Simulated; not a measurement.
A run. Input:

Input:
```yaml
crystal:
  lattice:
    - [2.1205970845, 1.2243272976, 0.8648504604]
    - [-2.1205970845, 1.2243272976, 0.8648504604]
    - [0.0, -2.4486545952, 0.8648504604]
  atoms:
    - { symbol: V, position: [0.0, 0.0, 0.0] }
kpoints:
  mp_grid: { grid: [19, 19, 19] }
basis: { xc_grid: 2 }
hamiltonian:
  xc: pbe
  pseudopotentials: { paw: { folder: ./paw }, kind: paw }
scf:
  occupations: { method: gaussian, width: 0.1 }
relax:
  f_tol: 0.01
  max_steps: 60
  cell: { stress_tol: 0.015 }
output: { eigenvalues: true }
```

Output (shortened):

```
Pseudopotential: V, paw, valence charge 13
Functional definition: PBE
Crystal: 1 atoms, lattice volume = 13.472 Å³
Basis set: ecut = 420 eV, 249 PW (Γ), exchange–correlation on 36×36×36 points (8 copies of the dense FFT grid, shifted against one another)
Bands: 11, of which v1, the nominal top of the filled ones, is band 7 counted from 1 (6 counted from 0)
Symmetry: 12 space group operations
Space group: R-3m (ITA 166), of the structure as read, at distance tolerance 2.4e-5 Å
k-points: 670 of 6859
SCF iter   1: F=—  HF=-2912.665061 eV  |F-HF|=—  |Δ(HF+E_count)|=         —  Δρ=8.17e-2  dr2=8.48e-1  ethr=3.10e-3  ⟨swp⟩=4.0  Hψ=36677  notcnv=0
preconditioner: auto → none
SCF iter   2: F=—  HF=-2912.462322 eV  |F-HF|=—  |Δ(HF+E_count)|=   2.03e-1  Δρ=4.76e-2  dr2=1.90e-1  ethr=3.10e-3  ⟨swp⟩=2.2  Hψ=19573  notcnv=0  defer=137
SCF iter   3: F=—  HF=-2912.411327 eV  |F-HF|=—  |Δ(HF+E_count)|=   5.10e-2  Δρ=1.23e-2  dr2=5.27e-3  ethr=1.46e-3  ⟨swp⟩=2.8  Hψ=13841  notcnv=0  defer=137
SCF iter   4: F=—  HF=-2912.417764 eV  |F-HF|=—  |Δ(HF+E_count)|=   6.44e-3  Δρ=1.98e-3  dr2=4.61e-4  ethr=4.05e-5  ⟨swp⟩=2.2  Hψ=12639  notcnv=0  defer=134
SCF iter   5: F=—  HF=-2912.417637 eV  |F-HF|=—  |Δ(HF+E_count)|=   1.27e-4  Δρ=9.61e-5  dr2=6.19e-7  ethr=3.55e-6  ⟨swp⟩=2.7  Hψ=11061  notcnv=0  defer=134
SCF iter   6: F=—  HF=-2912.417635 eV  |F-HF|=—  |Δ(HF+E_count)|=   1.76e-6  Δρ=9.38e-6  dr2=5.12e-9  ethr=7.69e-10  ⟨swp⟩=5.5  Hψ=32941  notcnv=0
SCF iter   7: F=-2912.417635 eV  HF=-2912.417635 eV  |F-HF|=1.15e-10  |Δ(HF+E_count)|=   1.64e-9  Δρ=2.33e-6  dr2=2.41e-10  ethr=3.94e-11  ⟨swp⟩=1.3  Hψ=21080  notcnv=0
SCF 1 converged in 7 iterations: F = -2912.417635 eV  dr2 = 2.41e-10
relax step   1: F+E_penalty+E_count = -2912.41763540 eV  Δ(F+E_penalty+E_count) = +0.000e0 eV  max|allowed force component| = 0.000e0 eV/Å  Δτ_max = 0.0000 Å  P = -0.247 GPa  Ω = 13.472 Å³  (7 SCF iters, dr2 threshold 1.00e-7 eV, accepted)
Crystal: 1 atoms, lattice volume = 13.453 Å³
iter 1 solved again at ethr=4.56e-9 eV; its pass at ethr=3.10e-3 eV (dr2=5.93e-7 eV) is discarded
SCF iter   1: F=—  HF=-2912.417674 eV  |F-HF|=—  |Δ(HF+E_count)|=         —  Δρ=7.85e-5  dr2=6.76e-7  ethr=4.56e-9  ⟨swp⟩=2.0  Hψ=47158  notcnv=0
preconditioner: auto → none
SCF iter   2: F=—  HF=-2912.417674 eV  |F-HF|=—  |Δ(HF+E_count)|=   1.17e-7  Δρ=5.14e-5  dr2=1.61e-7  ethr=4.56e-9  ⟨swp⟩=2.1  Hψ=11423  notcnv=0
SCF iter   3: F=-2912.417674 eV  HF=-2912.417674 eV  |F-HF|=2.89e-8  |Δ(HF+E_count)|=   7.49e-9  Δρ=1.83e-5  dr2=1.46e-8  ethr=7.69e-10  ⟨swp⟩=4.9  Hψ=31051  notcnv=0
SCF 2 converged in 3 iterations: F = -2912.417674 eV  dr2 = 1.46e-8
relax step   2: F+E_penalty+E_count = -2912.41767387 eV  Δ(F+E_penalty+E_count) = -3.848e-5 eV  max|allowed force component| = 0.000e0 eV/Å  Δτ_max = 0.0000 Å  P = +0.019 GPa  Ω = 13.453 Å³  energy of the carried Pulay correction = +2.398e-5 eV  (3 SCF iters, …
Crystal: 1 atoms, lattice volume = 13.454 Å³
iter 1 solved again at ethr=3.03e-10 eV; its pass at ethr=3.10e-3 eV (dr2=3.94e-8 eV) is discarded
SCF iter   1: F=—  HF=-2912.417673 eV  |F-HF|=—  |Δ(HF+E_count)|=         —  Δρ=3.03e-5  dr2=4.63e-8  ethr=3.03e-10  ⟨swp⟩=2.0  Hψ=44397  notcnv=0
preconditioner: auto → none
SCF iter   2: F=—  HF=-2912.417673 eV  |F-HF|=—  |Δ(HF+E_count)|=   1.21e-7  Δρ=1.33e-5  dr2=6.28e-9  ethr=3.03e-10  ⟨swp⟩=1.9  Hψ=9104  notcnv=0
SCF iter   3: F=-2912.417673 eV  HF=-2912.417673 eV  |F-HF|=5.64e-11  |Δ(HF+E_count)|=   7.36e-9  Δρ=2.29e-6  dr2=2.38e-10  ethr=4.57e-11  ⟨swp⟩=3.9  Hψ=19568  notcnv=0
SCF 3 converged in 3 iterations: F = -2912.417673 eV  dr2 = 2.38e-10
relax step   3: F+E_penalty+E_count = -2912.41767271 eV  Δ(F+E_penalty+E_count) = +1.166e-6 eV  max|allowed force component| = 0.000e0 eV/Å  Δτ_max = 0.0000 Å  P = +0.002 GPa  Ω = 13.454 Å³  energy of the carried Pulay correction = +2.248e-5 eV  (3 SCF iters, …
Crystal: 1 atoms, lattice volume = 13.454 Å³
iter 1 solved again at ethr=5.99e-9 eV; its pass at ethr=3.10e-3 eV (dr2=7.78e-7 eV) is discarded
SCF iter   1: F=—  HF=-2912.417674 eV  |F-HF|=—  |Δ(HF+E_count)|=         —  Δρ=1.27e-4  dr2=9.78e-7  ethr=5.99e-9  ⟨swp⟩=2.1  Hψ=44604  notcnv=0
preconditioner: auto → none
SCF iter   2: F=—  HF=-2912.417673 eV  |F-HF|=—  |Δ(HF+E_count)|=   3.97e-7  Δρ=4.55e-5  dr2=7.32e-8  ethr=5.99e-9  ⟨swp⟩=1.4  Hψ=8595  notcnv=0
SCF iter   3: F=—  HF=-2912.417673 eV  |F-HF|=—  |Δ(HF+E_count)|=   3.04e-9  Δρ=1.33e-5  dr2=5.21e-9  ethr=5.63e-10  ⟨swp⟩=1.0  Hψ=7370  notcnv=0
SCF iter   4: F=-2912.417673 eV  HF=-2912.417673 eV  |F-HF|=8.80e-10  |Δ(HF+E_count)|=   1.51e-9  Δρ=2.91e-6  dr2=9.19e-10  ethr=1.42e-11  ⟨swp⟩=4.0  Hψ=20383  notcnv=0
SCF 4 converged in 4 iterations: F = -2912.417673 eV  dr2 = 9.19e-10
relax step   4: F+E_penalty+E_count = -2912.41767335 eV  Δ(F+E_penalty+E_count) = -6.455e-7 eV  max|allowed force component| = 0.000e0 eV/Å  Δτ_max = 0.0000 Å  P =  0.000 GPa  Ω = 13.454 Å³  energy of the carried Pulay correction = +2.234e-5 eV  (4 SCF iters, …
Crystal: 1 atoms, lattice volume = 13.454 Å³
iter 1 solved again at ethr=3.18e-11 eV; its pass at ethr=3.10e-3 eV (dr2=4.13e-9 eV) is discarded
SCF iter   1: F=—  HF=-2912.417655 eV  |F-HF|=—  |Δ(HF+E_count)|=         —  Δρ=3.87e-6  dr2=9.17e-10  ethr=3.18e-11  ⟨swp⟩=3.4  Hψ=61762  notcnv=0
preconditioner: auto → none
SCF iter   2: F=—  HF=-2912.417655 eV  |F-HF|=—  |Δ(HF+E_count)|=   1.28e-7  Δρ=2.43e-6  dr2=4.37e-10  ethr=7.06e-12  ⟨swp⟩=2.0  Hψ=11806  notcnv=0
SCF iter   3: F=—  HF=-2912.417655 eV  |F-HF|=—  |Δ(HF+E_count)|=  3.37e-11  Δρ=9.59e-7  dr2=1.61e-11  ethr=3.36e-12  ⟨swp⟩=2.5  Hψ=9946  notcnv=0
SCF iter   4: F=—  HF=-2912.417655 eV  |F-HF|=—  |Δ(HF+E_count)|=  9.05e-11  Δρ=1.69e-7  dr2=9.66e-13  ethr=1.24e-13 (applied; sched 1.00e-12)  ⟨swp⟩=2.0  Hψ=11757  notcnv=0
SCF iter   5: F=-2912.417655 eV  HF=-2912.417655 eV  |F-HF|=4.55e-13  |Δ(HF+E_count)|=  1.36e-12  Δρ=1.90e-8  dr2=1.75e-14  ethr=1.00e-12  ⟨swp⟩=4.0  Hψ=20541  notcnv=0
SCF 5 converged in 5 iterations: F = -2912.417655 eV  dr2 = 1.75e-14
relax step   5: F+E_penalty+E_count = -2912.41765532 eV  Δ(F+E_penalty+E_count) = +1.803e-5 eV  max|allowed force component| = 0.000e0 eV/Å  Δτ_max = 0.0000 Å  P =  0.000 GPa  Ω = 13.454 Å³  stress off target by 2.89e-3 GPa  SCF on the basis re-selected at …
basis re-selected at this cell: Δ(F+E_penalty+E_count) = +1.803e-5 eV, ΔP = +0.000 GPa vs the last step
SCF converged after 5 iterations
Stability not checked: this state was not tested for a lower state beside it, because too few of the mixer's solves of this state at the end of the SCF gave a …
Free energy (F): -2912.417655 eV
Harris-Foulkes:  -2912.417655 eV  (|F-HF|=4.55e-13)
Internal energy: -2912.409008 eV  (E = F + TS)
E sigma→0 (E₀):  -2912.413332 eV
Entropy (-TS):   -0.008647 eV (-8.647 meV/atom)
Fermi energy:    16.581433 eV
--- Per-component energies (eV) ---
  E_band       = -143.704351
  E_kinetic    = 295.754892
  E_local      = -979.650966  (includes V_loc(G=0)·N_el)
  E_nonlocal   = 81.509722
  E_hartree    = 408.176842
  E_xc         = -115.200303
  E_vxc        = -145.756954  (∫ρ·V_xc dr)
  E_paw        = -1125.288414  (= ΣΔE_a)
  E_vpaw       = -211.915640  (= ΣTr[D̂ρ^β])
  E_aug_tail   = 0.000915  (compensation charges beyond the density's cutoff)
  E_ewald      = -1477.711696
  E_smearing   = -0.008647  (= −TS)
  E_closure    = 0.000000  (closes the sum)
  Σ components = -2912.417655   (vs F -2912.417655, Δ=0.00e0)
  [band-id]    e_kinetic+e_local+e_nonlocal+2·e_hartree+e_vxc+e_vpaw+e_augmentation_tail = -143.704347   (vs E_band -143.704351, Δ=3.02e-6)
--- Forces (eV/Å), atoms counted from 1 ---
  atom   1  V      0.00000000     0.00000000     0.00000000
  max |Σ_I F_I| component: 0.0 eV/Å
--- Stress (GPa, compression-positive) ---
       -0.001675       0.000000       0.000000
        0.000000      -0.001675       0.000000
        0.000000       0.000000       0.002889
  P = ⅓ Tr σ = -0.0002 GPa (-0.002 kbar)
--- Band table (eV; the first three rows and the last of 670) ---
  k-point 0: bands = ["-47.1069", "-20.4031", "-20.4031", "-20.4029", "9.9843", "16.9963", "16.9973", "16.9973", "19.0153", "19.0153", "37.1353"]
  k-point 1: bands = ["-47.1016", "-20.4287", "-20.4109", "-20.4033", "10.0966", "16.9492", "16.9874", "17.0771", "18.9590", "19.0186", "36.9232"]
  k-point 2: bands = ["-47.0862", "-20.5027", "-20.4335", "-20.4038", "10.4254", "16.8125", "16.9448", "17.3140", "18.8244", "19.0297", "36.2895"]
  k-point 669: bands = ["-46.7727", "-21.0225", "-21.0177", "-21.0176", "13.6111", "13.6133", "20.2323", "20.2329", "20.2968", "26.5495", "26.9479"]
--- Relaxed structure (4 steps of the walk, 4 accepted, 1 SCFs on fresh bases) ---
  F+E_penalty+E_count = -2912.41765532 eV   max|allowed force component| = 0.000e0 eV/Å   (the final SCF, on the basis selected at the relaxed cell)
  cell:  # Å, volume = 13.4541 Å³
    - [2.1189800034589616, 1.2233936754044654, 0.864991428549642]
    - [-2.1189800034589616, 1.2233936754044654, 0.864991428549642]
    - [0.0, -2.446787350808931, 0.8649914285496418]
  atoms:
    - { symbol: V, position: [0.0, 0.0, 0.0] }
```

Cost: very roughly 25 core-seconds on shared cores.

The start is bcc vanadium with a slight rhombohedral distortion (R-3m). The cell was relaxed with PBE under that symmetry and came back to bcc (W type, Im-3m) within a small tolerance. No spin polarisation was allowed.

Potentials: the earlier of the program's two PAW sets.

The program is a plane-wave DFT code.
